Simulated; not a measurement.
Yb:
```
CELL_PARAMETERS angstrom
      0.00000     2.58696     2.58696
      2.58696     0.00000     2.58696
      2.58696     2.58696     0.00000
ATOMIC_POSITIONS crystal
  Yb 0.00000 0.00000 0.00000
```

Relaxed with r²SCAN+D4 in a plane-wave PAW code. Indices refer to the conventional cell of Fm-3m, a = b = c = 5.1739 Å, α = β = γ = 90.00°.

Question: Simulate the powder diffraction pattern (neutron, λ = 1.5401 Å; lines above 1 %) up to 2θ = 90°.

Answer: Simulated powder pattern, neutron, λ = 1.5401 Å (kinematic, ideal powder, no thermal factors, coherent scattering alone; the 30 strongest lines at most, above 1 %, up to 2θ = 90°):

```tsv
2θ (°)	d (Å)	I/Imax (%)	hkl
29.88	2.987	100	(111)
34.63	2.587	57	(200)
49.79	1.829	60	(220)
59.16	1.560	91	(311)
62.07	1.494	28	(222)
73.07	1.293	17	(400)
80.89	1.187	60	(331)
83.46	1.157	58	(420)
```

The cell was relaxed with r²SCAN+D4 under the symmetry of its start. The workflow began spin-polarised and lost its moments. The volume lies over 15 % below that of the usual cell of this phase: another minimum, or an error of the functional. The 4f shell is in the valence. No Hubbard U is applied. The pairwise dispersion correction was not fitted to metals. Scalar-relativistic: spin–orbit coupling is off unless named, which matters more the heavier the elements.

Potentials: the earlier of the program's two PAW sets. The files were generated under PBE; for other functionals the program regenerates the frozen cores, and for LDA and PBEsol the local potential too.
